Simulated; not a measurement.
GeS:
```xyz
4
Lattice="3.7509 0.0000 0.0000 -1.8755 3.2484 0.0000 0.0000 0.0000 6.6717" Properties=species:S:1:pos:R:3 pbc="T T T"
Ge     0.0000     0.0000     0.0000
Ge     0.0000     0.0000     3.3359
S      0.0000     2.1656     1.6679
S      1.8755     1.0828     5.0038
```

Relaxed with HSE06. Special points in fractions of this cell's reciprocal vectors: Γ (0.000, 0.000, 0.000); M (0.500, 0.000, 0.000); K (0.333, 0.333, 0.000); A (0.000, 0.000, 0.500); L (0.500, 0.000, 0.500); H (0.333, 0.333, 0.500).

Question: List the band energies nearest the Fermi level at these points for HSE06 (plane waves, PAW).

Answer: In eV from the Fermi level; about four levels below and three above (degenerate sets whole), none deeper than 8.9 eV; points with the same levels are listed once.

```csv
k,below,above
Γ,-3.32 -3.32 -2.99 -2.99,0.09 0.74 2.79 2.79
M,-3.26 -2.83 -1.53 -0.04,0.93 2.11 4.28
K,-5.95 -5.95 -5.68 -5.68,0.18 2.77 2.77
A,-3.14 -3.14 -3.14 -3.14 -1.99 -1.99,2.58 2.58 2.58 2.58
L,-4.36 -4.36 -4.22 -4.22,1.99 1.99 3.21 3.21
H,-3.25 -3.25 -0.15 -0.15,3.92 3.92 6.23 6.23
```

Space group P6_3/mmc (NiAs type). The cell is a constructed one: a structure type filled with these elements; neither database checked (COD, Materials Project) lists it. COD files the formula under space group No. 62, so this cell is another polymorph or a model. Whether it is the stable phase at ambient conditions was not checked. Symmetry was held in the HSE06 relaxation; whether a distortion lowers the energy is not shown. The hybrid run found no gap, on a coarse k-mesh. Spin–orbit coupling is left out wherever it is not named.

Potentials: the later of the program's two PAW sets.
